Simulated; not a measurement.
Here is the system:

ZnO:
Space group F-43m (No. 216); a = b = c = 4.6181 Å, α = β = γ = 90.00°

```csv
atom,site,symmetry,x,y,z
O,4c,-43m,0.2500,0.2500,0.2500
Zn,4a,-43m,0.0000,0.0000,0.0000
```
(The calculation used a cell of 2 atoms; values per cell refer to that cell.)

This is the PBE-relaxed structure.

Task: All from PBE in a plane-wave PAW code, unless another level is named. Predict the Young's modulus.

Result: 111 GPa.

Task: What about the zero-point energy?

Result: 55.3 meV/atom.

A made-up cell: these elements were put on the sites of a structure type; the Crystallography Open Database files this formula in space group No. 216, but the cells were not matched. It is not the phase usual at ambient conditions (space group No. 186). The cell was relaxed with PBE under the symmetry of its start; phonons on a q-mesh show no instability.

Potentials: the later of the program's two PAW sets.
